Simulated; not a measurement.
AgI:
```cif
data_AgI
_chemical_formula_sum 'Ag1 I1'
_space_group_name_H-M_alt 'P 1'
_space_group_IT_number 1
_cell_length_a 4.17198
_cell_length_b 4.17198
_cell_length_c 4.17198
_cell_angle_alpha 60.000
_cell_angle_beta 60.000
_cell_angle_gamma 60.000
loop_
_space_group_symop_operation_xyz
  'x, y, z'
loop_
_atom_site_label
_atom_site_type_symbol
_atom_site_fract_x
_atom_site_fract_y
_atom_site_fract_z
_atom_site_occupancy
Ag1 Ag 0.00000 0.00000 0.00000 1
I1 I 0.50000 0.50000 0.50000 1
```

Relaxed with LDA.

Question: Decompose the optical modes at the zone centre into irreducible representations, and say which are infrared and Raman allowed.

Answer: Point group m-3m: Γ_opt = T1u. Infrared: T1u. Raman: none.

Question: Assign frequencies (DFPT, LDA in a plane-wave PAW code; without the LO–TO term).

Answer: T1u 74 cm⁻¹.

Space group Fm-3m (rock salt). This is a known high-pressure phase of the composition, computed here at zero pressure and temperature. The cell was relaxed with LDA under the symmetry of its start; phonons show weakly imaginary modes. No spin polarisation was allowed. Spin–orbit coupling is left out wherever it is not named.

Potentials: the earlier of the program's two PAW sets. The files were generated under PBE; for other functionals the program regenerates the frozen cores, and for LDA and PBEsol the local potential too.
